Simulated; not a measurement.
NbN in space group P-6m2 (No. 187; Nb on 1a, N on 1f) at seven volumes, HSE06 (plane waves, PAW), shape and atoms relaxed at each. One row is withheld.

```tsv
V (Å³/atom)	P (GPa)
9.700	40.38
10.020	24.74
10.339	?
10.659	-0.02
10.979	-9.76
11.299	-18.06
11.618	-25.15
```

Question: Fit the shown pressures and predict the withheld one.

Answer: P = (3/2)B₀(x^(7/2) − x^(5/2))[1 + (3/4)(B′ − 4)(x − 1)] with x = (V₀/V)^(2/3). Least squares on the six rows gives V₀ = 10.659 Å³/atom, B₀ = 351 GPa, B′ = 4.26. At V = 10.339, x = 1.0205 and P = 11.42 GPa. The run itself gave 11.38 GPa.

The cell is a constructed one: a structure type filled with these elements; the Crystallography Open Database files this formula in space group No. 187, but the cells were not matched. It is not the phase usual at ambient conditions (space group No. 225). The cell was relaxed with HSE06 under the symmetry of its start; whether a distortion lowers the energy is not shown. No spin polarisation was allowed. The hybrid run found no gap, on a coarse k-mesh.

Potentials: the later of the program's two PAW sets.
